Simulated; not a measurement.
Bulk modulus and its pressure derivative give the pressure that a small compression needs; a soft, simple solid makes a sensitive pressure gauge, a stiff one a good anvil or seat.

The yardstick is Si. Hydrostatic compression by 5 % of the volume (V₀/V = 1.0526), no change of phase.

Levels of theory: B₀, B₀′: PBEsol, Birch–Murnaghan fit of energy against volume; volume per atom: PBEsol, relaxed cell.

Runs started from generated or typed cells of the structure named: Cu2ZnGeS4; CaF2; Si. Whether these are the forms stable at ambient conditions was not checked: LuZn (CsCl type). No claim is made that these are known or stable phases: Mg3CdO4 (Pm-3m, cP8). Run without spin polarisation: FeS2. Spin–orbit coupling is left out unless named.

Working rules: linear estimate = B₀ × compression; P = (B₀/B₀′)[(V₀/V)^B₀′ − 1]; modulus under load = B₀ + B₀′P; relative pressure = P/P_ref.

| crystal | B₀ (GPa) | B₀′ | V (Å³/atom) | linear estimate (GPa) | Murnaghan pressure (GPa) | modulus there (GPa) | pressure (relative) |
|---|---|---|---|---|---|---|---|
| Mg3CdO4 (Pm-3m, cP8) | 152 | 4.3 | 10.59 | 7.6 | 8.718 | 189 | 1.63 |
| Cu2ZnGeS4 (I-4) | 85.7 | 4.8 | 18.18 | 4.3 | 4.981 | 110 | 0.93 |
| LuZn (CsCl type) | 74.7 | 4.1 | 20.18 | 3.7 | 4.262 | 92.2 | 0.80 |
| CaF2 (fluorite) | 86.4 | 4.5 | 13.27 | 4.3 | 4.982 | 109 | 0.93 |
| FeS2 (Pa-3) | 183 | 4.7 | 12.57 | 9.2 | 10.61 | 233 | 3.4 |
| Si (diamond type), reference | 93.6 | 4.2 | 20.05 | 4.7 | 5.354 | 116 | 1.00 |

Question: One entry in the column «pressure (relative)» was worked out wrongly. Which, and what should it be?

Answer: The row of FeS2 shows 3.4. From its own inputs, relative pressure: 10.61/5.354 = 1.98. The other rows agree with the rules.

With the correction: Ranking by relative pressure, highest first: FeS2 (1.98 ± 0.10), Mg3CdO4 (Pm-3m, cP8) (1.63 ± 0.083), Si (1.00 ± 0.051) ≈ Cu2ZnGeS4 (0.93 ± 0.048) ≈ CaF2 (0.93 ± 0.048), LuZn (CsCl type) (0.80 ± 0.041). The ± follows from allowances picked for this note (B₀ 5 %, B₀′ 0.4), carried to first order and added in quadrature, each row's own inputs moving alone; ≈ joins neighbours closer than their two ± added in quadrature. At the edge of that rule, so that a last digit could turn the call: Si and Cu2ZnGeS4.

B₀′ is the least certain number of such a fit, often by half a unit. Where several phases of a formula are at hand, those over 0.1 eV/atom above the lowest were not drawn (by r²SCAN where it compared them, else by the largest value; a layered or molecular lowest phase counts only with a dispersion term); other phases could lie lower still. The rows are a sample and no shortlist: familiar crystals first, some related and some not, whatever their agreement with measurement; tables with many equal figures were not kept. Limits of the draw: no layered crystals, B₀′ of 2 to 8; no unfamiliar magnets, and cubic perovskites only if shown or known to be stable. As a rule kept out of such tables: 4f compounds, open-shell compounds run without a Hubbard term, cells found unstable in the tests at hand, cells close to a higher symmetry, and runs set to a pressure or over 12 % in volume from the crystal's fullest run.
